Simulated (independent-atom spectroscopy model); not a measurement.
Simulated ion backscattering from a thin film (Rutherford cross sections with L'Ecuyer screening, mean atomic weights, no energy loss or resonances); ideal resolution, and atoms about as light as the ion give no peak. Conditions: 0.1 MeV ¹H ions, scattering angle 150°.

**Question.** Which composition gives this spectrum?

```tsv
energy (keV)	relative intensity
79.0	85.8
88.6	100.0
93.5	98.3
```

In this model the signal per atom, relative to the largest, is 0.0970 for the peak at 79.0, 0.339 for the peak at 88.6, 1.00 for the peak at 93.5.

A. Fe₂PO₅
B. Fe₃P₂O₈
C. FeP₃O₉
D. Fe₂P₃O₁₀

**Answer.** C. Assignments: 79.0 O, 88.6 P, 93.5 Fe. Intensity over signal per atom gives O 85.8/0.0970 ≈ 880, P 100.0/0.339 ≈ 290, Fe 98.3/1.00 ≈ 98, in the ratio 9 : 3 : 1.
